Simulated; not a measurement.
Data:

Ta$_{2}$O$_{5}$:
```xyz
7
Lattice="3.8395 0.0000 0.0000 0.0000 3.8599 0.0000 -1.9161 0.0000 6.5039" Properties=species:S:1:pos:R:3 pbc="T T T"
Ta     0.9632     0.0000     5.1520
Ta     0.9602     0.0000     1.3519
O      0.9644     1.9299     5.1970
O      0.9590     1.9299     1.3069
O     -0.9562     0.0000     5.6602
O      2.8795     0.0000     0.8437
O      0.9617     0.0000     3.2519
```

This is the PBEsol-relaxed structure. Tensor components refer to the Cartesian frame of this cell.

Question: All from PBEsol (plane waves, PAW), unless another level is named. Predict the Born charges (a third of the trace).

Answer: Ta +7.98, O -3.48 to -2.90 e.

Question: And the electronic dielectric constant ε∞ (DFPT)?

Answer: 4.73 (xx), 6.74 (yy), 4.76 (zz).

Space group P2/m, very nearly Cmmm. The workflow started from a Materials Project entry (that database holds measured and hypothetical structures alike); the Crystallography Open Database copy checked does not list it. COD files the formula under space group No. 49, so this cell is another polymorph or a model. Whether it is the stable phase at ambient conditions was not checked. The cell was relaxed with PBEsol under the symmetry of its start; of distortions, only those at the zone centre were tested, and one mode there is weakly imaginary. No spin polarisation was allowed. Scalar-relativistic: spin–orbit coupling is off unless named, which matters more the heavier the elements.

Potentials: the later of the program's two PAW sets.
